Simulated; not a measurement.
An input:

Input:
```yaml
crystal:
  lattice:
    - [3.2530423966, 0.0, 0.0]
    - [0.0, 4.6327265361, 0.0]
    - [-2.7636607577, 0.0, 4.5556194905]
  atoms:
    - { symbol: Cu, position: [0.0, 0.0, 0.0] }
    - { symbol: Cu, position: [0.0, 0.5, 0.5] }
    - { symbol: F, position: [0.2354961081, 0.293028284, 0.2904253145] }
    - { symbol: F, position: [0.7645038919, 0.793028284, 0.2095746855] }
    - { symbol: F, position: [0.7645038919, 0.706971716, 0.7095746855] }
    - { symbol: F, position: [0.2354961081, 0.206971716, 0.7904253145] }
kpoints:
  mp_grid: { grid: [15, 9, 9] }
hamiltonian:
  xc: r2scan
  pseudopotentials: { kind: paw }
scf:
  occupations: { method: gaussian, width: 0.05 }
relax:
  f_tol: 0.01
  max_steps: 60
  cell: { stress_tol: 0.03 }
output: { eigenvalues: true }
```

### Question
How many symmetry operations and irreducible k-points will the run report?

### Answer
4 operations, 340 of 1215 k-points.

### Question
With a cutoff of 500 eV, how many plane waves at Γ?

### Answer
1749.

It took around 12 core-minutes (rough) on shared server cores.

Space group P2_1/c. The workflow started from an entry of the Crystallography Open Database (COD). Whether it is the stable phase at ambient conditions was not checked. The r²SCAN relaxation kept the symmetry of its start; its stability against distortions is not shown here. No spin polarisation was allowed. No Hubbard U is applied.

Potentials: the later of the program's two PAW sets.

The program is a plane-wave DFT code.
